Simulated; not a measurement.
Input:

Input:
```yaml
crystal:
  lattice:
    - [0.0, 2.8735487766, 2.8735487766]
    - [2.8735487766, 0.0, 2.8735487766]
    - [2.8735487766, 2.8735487766, 0.0]
  atoms:
    - { symbol: Sb, position: [0.0, 0.0, 0.0] }
    - { symbol: Ga, position: [0.5, 0.5, 0.5] }
kpoints:
  mp_grid: { grid: [12, 12, 12] }
hamiltonian:
  xc: r2scan
  pseudopotentials: { paw: { folder: ./paw }, kind: paw }
scf:
  occupations: { method: gaussian, width: 0.05 }
relax:
  f_tol: 0.002
  max_steps: 60
  cell: { stress_tol: 0.008 }
output: { eigenvalues: true }
```

Output (shortened):

```
Pseudopotential: Sb, paw, valence charge 15
Pseudopotential: Ga, paw, valence charge 13
Functional definition: r2SCAN
Crystal: 2 atoms, lattice volume = 47.455 Å³
Basis set: ecut = 500 eV, 1243 PW (Γ), exchange–correlation on 120×120×120 points (64 copies of the dense FFT grid, shifted against one another)
Bands: 18, of which v1, the nominal top of the filled ones, is band 14 counted from 1 (13 counted from 0)
Symmetry: 48 space group operations
Space group: Fm-3m (ITA 225), of the structure as read, at distance tolerance 3.6e-5 Å
k-points: 72 of 1728
iter 1 solved again at ethr=8.26e-4 eV; its pass at ethr=3.10e-3 eV (dr2=2.31e-1 eV) is discarded
SCF iter   1: F=—  HF=-10289.301786 eV  |F-HF|=—  |Δ(HF+E_count)|=         —  Δρ=3.07e-2  dr2=2.32e-1  dr2_τ=1.49e-3  ethr=8.26e-4  ⟨swp⟩=1.0  Hψ=8789  notcnv=0
preconditioner: auto → Kerker (q_TF=auto, 2.499 Å⁻¹)
SCF iter   2: F=—  HF=-10289.342130 eV  |F-HF|=—  |Δ(HF+E_count)|=   4.03e-2  Δρ=1.76e-2  dr2=7.58e-2  dr2_τ=7.04e-4  ethr=8.26e-4  ⟨swp⟩=3.0  Hψ=2355  notcnv=0
preconditioner: auto → none
SCF iter   3: F=—  HF=-10289.354476 eV  |F-HF|=—  |Δ(HF+E_count)|=   1.23e-2  Δρ=5.07e-3  dr2=1.00e-2  dr2_τ=8.41e-5  ethr=2.71e-4  ⟨swp⟩=2.0  Hψ=2248  notcnv=0  defer=2
SCF iter   4: F=—  HF=-10289.346517 eV  |F-HF|=—  |Δ(HF+E_count)|=   7.96e-3  Δρ=1.30e-3  dr2=3.08e-4  dr2_τ=6.12e-6  ethr=3.58e-5  ⟨swp⟩=2.0  Hψ=2228  notcnv=0  defer=2
SCF iter   5: F=—  HF=-10289.346919 eV  |F-HF|=—  |Δ(HF+E_count)|=   4.03e-4  Δρ=3.65e-4  dr2=6.59e-5  dr2_τ=5.08e-7  ethr=1.10e-6  ⟨swp⟩=2.1  Hψ=2176  notcnv=0  defer=2
SCF iter   6: F=—  HF=-10289.346942 eV  |F-HF|=—  |Δ(HF+E_count)|=   2.32e-5  Δρ=1.43e-4  dr2=5.32e-6  dr2_τ=9.67e-8  ethr=2.35e-7  ⟨swp⟩=2.0  Hψ=2294  notcnv=0  defer=2
SCF iter   7: F=-10289.346946 eV  HF=-10289.346946 eV  |F-HF|=1.44e-8  |Δ(HF+E_count)|=   3.14e-6  Δρ=7.41e-6  dr2=1.36e-8  dr2_τ=9.94e-10  ethr=3.57e-10  ⟨swp⟩=5.1  Hψ=7050  notcnv=0
SCF 1 converged in 7 iterations: F = -10289.346946 eV  dr2 = 1.36e-8
relax step   1: F+E_penalty+E_count = -10289.34694563 eV  Δ(F+E_penalty+E_count) = +0.000e0 eV  max|allowed force component| = 0.0 eV/Å  Δτ_max = 0.0000 Å  P = -0.232 GPa  Ω = 47.455 Å³  (7 SCF iters, dr2 threshold 1.00e-7 eV, accepted)
Crystal: 2 atoms, lattice volume = 47.163 Å³
iter 1 solved again at ethr=9.34e-8 eV; its pass at ethr=3.10e-3 eV (dr2=2.62e-5 eV) is discarded
SCF iter   1: F=—  HF=-10289.346625 eV  |F-HF|=—  |Δ(HF+E_count)|=         —  Δρ=1.80e-4  dr2=2.43e-5  dr2_τ=9.71e-5  ethr=9.34e-8  ⟨swp⟩=3.1  Hψ=8312  notcnv=0
preconditioner: auto → none
SCF iter   2: F=—  HF=-10289.347075 eV  |F-HF|=—  |Δ(HF+E_count)|=   4.50e-4  Δρ=1.26e-4  dr2=8.24e-6  dr2_τ=1.05e-7  ethr=8.66e-8  ⟨swp⟩=2.6  Hψ=2400  notcnv=0
SCF iter   3: F=—  HF=-10289.347074 eV  |F-HF|=—  |Δ(HF+E_count)|=   5.70e-7  Δρ=8.64e-5  dr2=2.16e-6  dr2_τ=2.08e-8  ethr=2.94e-8  ⟨swp⟩=2.0  Hψ=1911  notcnv=0
SCF iter   4: F=—  HF=-10289.347075 eV  |F-HF|=—  |Δ(HF+E_count)|=   1.46e-6  Δρ=3.73e-5  dr2=3.89e-7  dr2_τ=1.53e-8  ethr=7.72e-9  ⟨swp⟩=2.6  Hψ=1968  notcnv=0
SCF iter   5: F=-10289.347075 eV  HF=-10289.347075 eV  |F-HF|=4.23e-8  |Δ(HF+E_count)|=   1.70e-7  Δρ=1.25e-5  dr2=1.02e-7  dr2_τ=1.24e-9  ethr=4.80e-10  ⟨swp⟩=6.1  Hψ=5809  notcnv=0
SCF 2 converged in 5 iterations: F = -10289.347075 eV  dr2 = 1.02e-7
relax step   2: F+E_penalty+E_count = -10289.34707520 eV  Δ(F+E_penalty+E_count) = -1.296e-4 eV  max|allowed force component| = 0.0 eV/Å  Δτ_max = 0.0000 Å  P = +0.159 GPa  Ω = 47.163 Å³  energy of the carried Pulay correction = +6.110e-5 eV  (5 SCF iters, …
Crystal: 2 atoms, lattice volume = 47.282 Å³
iter 1 solved again at ethr=1.40e-8 eV; its pass at ethr=3.10e-3 eV (dr2=3.92e-6 eV) is discarded
SCF iter   1: F=—  HF=-10289.347030 eV  |F-HF|=—  |Δ(HF+E_count)|=         —  Δρ=7.08e-5  dr2=3.17e-6  dr2_τ=1.63e-5  ethr=1.40e-8  ⟨swp⟩=3.1  Hψ=8327  notcnv=0
preconditioner: auto → Kerker (q_TF=auto, 2.500 Å⁻¹)
SCF iter   2: F=—  HF=-10289.347108 eV  |F-HF|=—  |Δ(HF+E_count)|=   7.78e-5  Δρ=5.71e-5  dr2=1.01e-6  dr2_τ=1.29e-8  ethr=1.13e-8  ⟨swp⟩=2.9  Hψ=2753  notcnv=0
preconditioner: auto → none
SCF iter   3: F=—  HF=-10289.347109 eV  |F-HF|=—  |Δ(HF+E_count)|=   4.37e-7  Δρ=2.22e-5  dr2=1.39e-7  dr2_τ=1.82e-9  ethr=3.62e-9  ⟨swp⟩=2.8  Hψ=1969  notcnv=0
SCF iter   4: F=-10289.347109 eV  HF=-10289.347109 eV  |F-HF|=2.48e-8  |Δ(HF+E_count)|=   9.77e-8  Δρ=6.62e-6  dr2=9.97e-9  dr2_τ=1.56e-10  ethr=2.25e-10  ⟨swp⟩=5.9  Hψ=5738  notcnv=0
SCF 3 converged in 4 iterations: F = -10289.347109 eV  dr2 = 9.97e-9
relax step   3: F+E_penalty+E_count = -10289.34710878 eV  Δ(F+E_penalty+E_count) = -3.358e-5 eV  max|allowed force component| = 0.0 eV/Å  Δτ_max = 0.0000 Å  P = -0.001 GPa  Ω = 47.282 Å³  energy of the carried Pulay correction = +3.632e-5 eV  (4 SCF iters, …
Crystal: 2 atoms, lattice volume = 47.282 Å³
iter 1 solved again at ethr=1.88e-7 eV; its pass at ethr=3.10e-3 eV (dr2=5.26e-5 eV) is discarded
SCF iter   1: F=—  HF=-10289.347078 eV  |F-HF|=—  |Δ(HF+E_count)|=         —  Δρ=3.81e-6  dr2=3.47e-9  dr2_τ=1.48e-9  ethr=1.88e-7  ⟨swp⟩=3.3  Hψ=10759  notcnv=0
preconditioner: auto → none
SCF iter   2: F=—  HF=-10289.347078 eV  |F-HF|=—  |Δ(HF+E_count)|=   5.31e-7  Δρ=3.02e-6  dr2=2.71e-9  dr2_τ=9.32e-11  ethr=1.24e-11  ⟨swp⟩=3.1  Hψ=3209  notcnv=0
SCF iter   3: F=—  HF=-10289.347078 eV  |F-HF|=—  |Δ(HF+E_count)|=  4.33e-10  Δρ=8.77e-7  dr2=1.24e-10  dr2_τ=1.28e-11  ethr=9.68e-12  ⟨swp⟩=2.0  Hψ=1954  notcnv=0
SCF iter   4: F=—  HF=-10289.347078 eV  |F-HF|=—  |Δ(HF+E_count)|=  1.55e-10  Δρ=4.05e-7  dr2=3.44e-11  dr2_τ=2.30e-12  ethr=4.44e-13 (applied; sched 1.00e-12)  ⟨swp⟩=2.0  Hψ=1950  notcnv=0
SCF iter   5: F=—  HF=-10289.347078 eV  |F-HF|=—  |Δ(HF+E_count)|=  2.55e-11  Δρ=1.15e-7  dr2=2.19e-12  dr2_τ=1.50e-13  ethr=1.23e-13 (applied; sched 1.00e-12)  ⟨swp⟩=2.0  Hψ=2294  notcnv=0
SCF iter   6: F=-10289.347078 eV  HF=-10289.347078 eV  |F-HF|=1.09e-11  |Δ(HF+E_count)|=  5.46e-12  Δρ=3.90e-8  dr2=2.51e-13  dr2_τ=1.05e-14  ethr=1.00e-12  ⟨swp⟩=5.0  Hψ=4551  notcnv=0
SCF 4 converged in 6 iterations: F = -10289.347078 eV  dr2 = 2.51e-13
relax step   4: F+E_penalty+E_count = -10289.34707824 eV  Δ(F+E_penalty+E_count) = +3.054e-5 eV  max|allowed force component| = 0.0 eV/Å  Δτ_max = 0.0000 Å  P = -0.001 GPa  Ω = 47.282 Å³  stress off target by 1.39e-3 GPa  SCF on the basis re-selected at this …
basis re-selected at this cell: Δ(F+E_penalty+E_count) = +3.054e-5 eV, ΔP = -0.001 GPa vs the last step
the relaxation is at rest under the 48 symmetry operations that the run kept from its start: a minimum is not shown …
SCF converged after 6 iterations
Free energy (F): -10289.347078 eV
Harris-Foulkes:  -10289.347078 eV  (|F-HF|=1.09e-11)
Internal energy: -10289.345861 eV  (E = F + TS)
E sigma→0 (E₀):  -10289.346469 eV
Entropy (-TS):   -0.001218 eV (-0.609 meV/atom)
Fermi energy:    10.136436 eV
--- Per-component energies (eV) ---
  E_band       = -206.815616
  E_kinetic    = 272.718235
  E_local      = -2836.376032  (includes V_loc(G=0)·N_el)
  E_nonlocal   = 296.529156
  E_hartree    = 1494.444511
  E_xc         = -147.870798
  E_vxc        = -152.672462  (∫ρ·V_xc dr)
  E_paw        = -6569.740372  (= ΣΔE_a)
  E_vpaw       = -784.653960  (= ΣTr[D̂ρ^β])
  E_aug_tail   = 0.000077  (compensation charges beyond the density's cutoff)
  E_vtau       = 8.750324  (kinetic-family band-sum trace: ∫τ·v_τ [+ j·A + Jᵃ·Aᵃ] dr)
  E_ewald      = -2798.903630
  E_core_change = -0.147008  (= ΣΔE_core)
  E_smearing   = -0.001218  (= −TS)
  E_closure    = 0.000000  (closes the sum)
  Σ components = -10289.347078   (vs F -10289.347078, Δ=0.00e0)
  [band-id]    e_kinetic+e_local+e_nonlocal+2·e_hartree+e_vxc+e_vpaw+e_augmentation_tail+e_vtau = -206.815640   (vs E_band -206.815616, Δ=-2.35e-5)
--- Forces (eV/Å), atoms counted from 1 ---
  atom   1  Sb     0.00000000     0.00000000     0.00000000
  atom   2  Ga     0.00000000     0.00000000     0.00000000
  max |Σ_I F_I| component: 0.0 eV/Å
--- Stress (GPa, compression-positive) ---
       -0.001388       0.000000       0.000000
        0.000000      -0.001388       0.000000
        0.000000       0.000000      -0.001388
  P = ⅓ Tr σ = -0.0014 GPa (-0.014 kbar)
--- Band table (eV; the first three rows and the last of 72) ---
  k-point 0: bands = ["-19.5109", "-19.5109", "-19.4953", "-19.4953", "-19.4953", "-5.2530", "-5.2530", "-5.2311", "-5.2311", "-5.2311", "-2.3944", "10.1976", "10.1976", "10.1976", "10.4820", "16.7464", "16.7464", "16.7464"]
  k-point 1: bands = ["-19.5109", "-19.5109", "-19.4951", "-19.4948", "-19.4948", "-5.2546", "-5.2546", "-5.2312", "-5.2303", "-5.2303", "-2.3001", "8.7907", "10.1954", "10.1954", "11.6364", "16.1667", "16.1667", "16.3813"]
  k-point 2: bands = ["-19.5108", "-19.5108", "-19.4945", "-19.4934", "-19.4934", "-5.2593", "-5.2593", "-5.2318", "-5.2278", "-5.2278", "-2.0189", "7.1721", "10.2029", "10.2029", "12.4643", "15.1228", "15.1228", "15.7138"]
  k-point 71: bands = ["-19.5153", "-19.5073", "-19.4907", "-19.4907", "-19.4815", "-5.3240", "-5.2641", "-5.2261", "-5.2261", "-5.2054", "1.2470", "4.0211", "5.7932", "5.7932", "12.4453", "13.6750", "17.4127", "17.4127"]
--- Relaxed structure (3 steps of the walk, 3 accepted, 1 SCFs on fresh bases) ---
  F+E_penalty+E_count = -10289.34707824 eV   max|allowed force component| = 0.0 eV/Å   (the final SCF, on the basis selected at the relaxed cell)
  cell:  # Å, volume = 47.2816 Å³
    - [0.0, 2.8700364949249004, 2.8700364949249004]
    - [2.8700364949249004, 0.0, 2.8700364949249004]
    - [2.8700364949249004, 2.8700364949249004, 0.0]
  atoms:
    - { symbol: Sb, position: [0.0, 0.0, 0.0] }
    - { symbol: Ga, position: [0.5, 0.5, 0.5] }
```

Cost: around 28 core-seconds (rough) on shared cores.

The start of the workflow was typed in or built on a structure type; neither database checked (COD, Materials Project) lists it. It is not the phase usual at ambient conditions (space group No. 216). The r²SCAN relaxation kept the symmetry of its start; whether a distortion lowers the energy is not shown. Spin–orbit coupling is left out wherever it is not named.

Potentials: the earlier of the program's two PAW sets. The files were generated under PBE; for other functionals the program regenerates the frozen cores, and for LDA and PBEsol the local potential too.

The program is a plane-wave DFT code.
